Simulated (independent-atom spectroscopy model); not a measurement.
# X-ray reflectivity of TiSi₂ / La₂O₃ / Nb / SiO₂

Simulated: specular X-ray reflectivity by Parratt recursion with Névot-Croce roughness and Henke factors; no beam divergence or background; θ is the grazing angle of incidence, not 2θ. Photon energy 8047.8 eV; layers from the top.

| layer | density (g/cm³) | thickness (nm) | roughness of its top (nm) |
| --- | --- | --- | --- |
| TiSi₂ | 3.54 | 2.43 | 0.24 |
| La₂O₃ | 5.78 | 4.39 | 0.67 |
| Nb | 7.29 | 5.19 | 0.93 |
| SiO₂ | 2.2 | substrate | 0.46 |

| θ (°) | log₁₀ R |
| --- | --- |
| 0.1 | -0.02 |
| 0.15 | -0.04 |
| 0.2 | -0.06 |
| 0.25 | -0.13 |
| 0.3 | -0.23 |
| 0.35 | -0.44 |
| 0.4 | -0.82 |
| 0.45 | -1.54 |
| 0.5 | -2.85 |
| 0.55 | -2.09 |
| 0.6 | -1.84 |
| 0.65 | -1.88 |
| 0.7 | -2.09 |
| 0.75 | -2.51 |
| 0.8 | -3.28 |
| 0.85 | -4.45 |
| 0.9 | -3.34 |
| 0.95 | -3.11 |
| 1 | -3.16 |
| 1.05 | -3.45 |
| 1.1 | -4.15 |
| 1.15 | -4.77 |
| 1.2 | -3.84 |
| 1.25 | -3.52 |
| 1.3 | -3.44 |
| 1.35 | -3.53 |
| 1.4 | -3.80 |
| 1.45 | -4.35 |
| 1.5 | -5.92 |
| 1.55 | -4.60 |
| 1.6 | -4.13 |
| 1.65 | -3.98 |
| 1.7 | -4.02 |
| 1.75 | -4.21 |
| 1.8 | -4.62 |
| 1.85 | -5.32 |
| 1.9 | -5.14 |
| 1.95 | -4.67 |
| 2 | -4.48 |
| 2.05 | -4.46 |
| 2.1 | -4.60 |
| 2.15 | -4.91 |
| 2.2 | -5.45 |
| 2.25 | -5.73 |
| 2.3 | -5.27 |
| 2.35 | -5.01 |
| 2.4 | -4.95 |
| 2.45 | -5.03 |
| 2.5 | -5.27 |
| 2.55 | -5.67 |

The reflectivity stays below one half from 0.35° on. Away from its ends the grid shows 6 minima deeper than 0.02 in log₁₀ R, and log₁₀ R is -5.7 at 2.55°.
